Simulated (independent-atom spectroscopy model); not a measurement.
Li₂Co₃BiO₈: electron backscattering and penetration

Material: Li₂Co₃BiO₈, density 5.931 g/cm³ (from a DFT-relaxed cell). Monte Carlo simulation with 6000 electron tracks, free-atom Dirac elastic cross sections and the Joy-Luo stopping power; no straggling, secondaries or channelling.

Beam tilt 0° from the normal.

| beam (keV) | backscatter coefficient | mean exit energy / beam energy | depth holding 99 % of tracks (nm) | median deposition depth (nm) | radius holding 90 % of exits (nm) |
| --- | --- | --- | --- | --- | --- |
| 2 | 0.29 | 0.68 | 44 | 14 | 22 |
| 7 | 0.30 | 0.70 | 290 | 91 | 150 |
| 30 | 0.33 | 0.71 | 3000 | 920 | 1700 |

Run: 0.86 s of CPU time on 1 thread of Intel(R) Xeon(R) Processor @ 2.60GHz (shared host), peak memory 0.87 GiB.
